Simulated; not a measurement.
Data:

HgI₂:
```yaml
crystal:
  lattice:
    - [4.45098, 0.00000, 0.00000]
    - [0.00000, 4.45098, 0.00000]
    - [0.00000, 0.00000, 13.00842]
  atoms:
    - { symbol: Hg, position: [0.00000, 0.00000, 0.50000] }
    - { symbol: Hg, position: [0.50000, 0.50000, 0.00000] }
    - { symbol: I, position: [0.50000, 0.00000, 0.13511] }
    - { symbol: I, position: [0.50000, 0.00000, 0.63511] }
    - { symbol: I, position: [0.00000, 0.50000, 0.36489] }
    - { symbol: I, position: [0.00000, 0.50000, 0.86489] }
```

This is the r²SCAN-relaxed structure.

Problem. All from r²SCAN in a plane-wave PAW code, unless another level is named. Predict the band gap.

Solution. 1.57 eV (direct).

Problem. Give the formation energy from the elements (no fitted shifts).

Solution. -0.36 eV/atom.

Problem. Give the valence-band maximum.

Solution. at Γ.

Space group P4_2/nmc. The workflow started from a Materials Project entry (that database holds measured and hypothetical structures alike); the Crystallography Open Database files this formula in space group No. 137, but the cells were not matched. Whether it is the stable phase at ambient conditions was not checked. Symmetry was held in the r²SCAN relaxation; whether a distortion lowers the energy is not shown. A crystal of weakly bound layers computed without a dispersion correction: the cell and the soft elastic constants depend strongly on that. The references are the lowest solids computed at this level, not always the standard phases. Scalar-relativistic: spin–orbit coupling is off unless named, which matters more the heavier the elements.

Potentials: the later of the program's two PAW sets.
